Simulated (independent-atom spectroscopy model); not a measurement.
CsCu₂Br₃: microprobe k-ratios

Material: CsCu₂Br₃, density 4.685 g/cm³ (from a cell in the Crystallography Open Database). Simulated microprobe data: single-scattering Monte Carlo (8000 tracks, Dirac elastic cross sections, Joy-Luo stopping), k-ratios against notional pure-element standards, absorption on the way out, no fluorescence or Coster-Kronig feeding. H to Be give no line.

Input settings:

```yaml
task: "epma"
elements: ["Cs", "Cu", "Br"]
counts: [1, 2, 3]
density: 4.685   # g/cm^3
beam_energy: 15.0   # keV
take_off_angle: 40   # deg
```

Beam 15 keV at normal incidence, take-off angle 40°.

```csv
line,mass share (%),k-ratio,k / mass fraction,escaping fraction,mean depth (nm)
Cs Lα,26.6,0.240,0.90,0.91,320
Cu Kα,25.4,0.270,1.06,0.98,240
Br Lα,48.0,0.324,0.68,0.51,380
```

Run: 0.77 s of CPU time on 1 thread of Intel(R) Xeon(R) Processor @ 2.60GHz (shared host), peak memory 0.87 GiB. The time includes the standards where they had not yet been cached.
